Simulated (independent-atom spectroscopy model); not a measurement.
TlBi₂: electron backscattering and penetration

Material: TlBi₂, density 10.79 g/cm³ (from a DFT-relaxed cell). Monte Carlo simulation with 6000 electron tracks, free-atom Dirac elastic cross sections and the Joy-Luo stopping power; no straggling, secondaries or channelling.

Beam tilt 0° from the normal.

| beam (keV) | backscatter coefficient | mean exit energy / beam energy | depth holding 99 % of tracks (nm) | median deposition depth (nm) | radius holding 90 % of exits (nm) |
| --- | --- | --- | --- | --- | --- |
| 2 | 0.45 | 0.73 | 42 | 11 | 17 |
| 30 | 0.50 | 0.78 | 1700 | 500 | 900 |
| 50 | 0.51 | 0.79 | 4000 | 1100 | 2000 |

Run: 1.9 s of CPU time on 1 thread of Intel(R) Xeon(R) Processor @ 2.60GHz (shared host), peak memory 0.87 GiB.
